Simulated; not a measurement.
TaAs:
```
TaAs
1.0
   -1.71434     1.71434     5.79210
    1.71434    -1.71434     5.79210
    1.71434     1.71434    -5.79210
Ta As
2 2
Direct
  0.75030   0.25030   0.50000
  0.00030   0.00030   0.00000
  0.33230   0.83230   0.50000
  0.58230   0.58230   0.00000
```

This is the PBEsol-relaxed structure.

Problem. All from the unnamed program at the PBEsol level (PAW), unless another level is named. Give the electronic character.

Solution. no gap, with almost no states at the Fermi level (zero-gap or semimetallic).

Problem. And the formation energy from the elements (no fitted shifts)?

Solution. -0.61 eV/atom.

Space group I4_1md. The cell was relaxed with PBEsol under the symmetry of its start; of distortions, only those at the zone centre were tested. The run is not spin-polarised. A small band overlap can be real or an error of a semilocal functional. The references are the lowest solids computed at this level, not always the standard phases. Spin–orbit coupling is left out wherever it is not named.

Potentials: the earlier of the program's two PAW sets. The files were generated under PBE; for other functionals the program regenerates the frozen cores, and for LDA and PBEsol the local potential too.
